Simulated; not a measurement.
Data sheet: CdSnN₂ (DFT)

CdSnN₂:
```xyz
4
Lattice="1.6252 0.9383 5.5256 -1.6252 0.9383 5.5256 0.0000 -1.8767 5.5256" Properties=species:S:1:pos:R:3 pbc="T T T"
Cd     0.0000     0.0000     0.0000
Sn     0.0000     0.0000     8.2884
N      0.0000     0.0000    12.6178
N      0.0000     0.0000     3.9590
```

Space group R-3m (No. 166); conventional cell a = b = 3.250 Å, c = 16.577 Å, α = β = 90.00°, γ = 120.00°.

Method: the unnamed program at the PBEsol level (PAW). Structure relaxed to zero pressure with the same functional. Other levels are named where they apply.

Cell and energy:

| Quantity | Value |
|---|---|
| Volume per atom | 12.64 Å³ |
| Density | 8.51 g/cm³ |
| Formation energy from the elements (no fitted shifts) | 0.27 eV/atom |

Electronic structure:

| Property | Value |
|---|---|
| Electronic character | no gap, with almost no states at the Fermi level (zero-gap or semimetallic) |
| Density of states at the Fermi level | 0.01 states/eV per atom (mean over ±0.08 eV) |
| Gap with spin–orbit coupling | none (metallic) |

Mechanics:

| Property | Result |
|---|---|
| Bulk modulus (Birch–Murnaghan fit) | 165 GPa |
| Pressure derivative B′ | 5.0 |

Phonons:

| Quantity | Value |
|---|---|
| Highest zone-centre frequency | 526 cm⁻¹ |
| Zone-centre stability | no imaginary mode at Γ |

The start of the workflow was typed in or built on a structure type; neither database checked (COD, Materials Project) lists it. Whether it is the stable phase at ambient conditions was not checked. The PBEsol relaxation kept the symmetry of its start. Its formation energy is positive at this level, so the cell may be metastable or incomplete. As this level gives no gap, phonon frequencies hold no LO–TO term and depend on the k-mesh and smearing (Fermi–Dirac, 0.1 eV here). The references are the lowest solids computed at this level, not always the standard phases (solids in place of the gases). Spin–orbit coupling is left out wherever it is not named.

Potentials: the later of the program's two PAW sets.
